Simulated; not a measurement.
V$_{2}$SiN in space group P6_3/mmc (No. 194; V on 4f, Si on 2d, N on 2a) at seven volumes, DFT-PBEsol with PAW potentials, shape and atoms relaxed at each. One row is withheld.

```csv
V (Å³/atom),P (GPa)
9.899,24.94
10.225,15.30
10.552,7.17
10.878,0.02
11.205,-6.15
11.531,?
11.857,-15.74
```

Q: Fit the shown pressures and predict the withheld one.

A: Third-order Birch–Murnaghan: P = (3/2)B₀(x^(7/2) − x^(5/2))[1 + (3/4)(B′ − 4)(x − 1)] with x = (V₀/V)^(2/3). Least squares on the six rows gives V₀ = 10.879 Å³/atom, B₀ = 218.1 GPa, B′ = 4.06. At V = 11.531, x = 0.9619 and P = -11.28 GPa. The run itself gave -11.36 GPa.

The start of the workflow was typed in or built on a structure type; neither database checked (COD, Materials Project) lists it. Whether it is the stable phase at ambient conditions was not checked. The PBEsol relaxation kept the symmetry of its start; its stability against distortions is not shown here. The workflow began spin-polarised and lost its moments.

Potentials: the later of the program's two PAW sets.
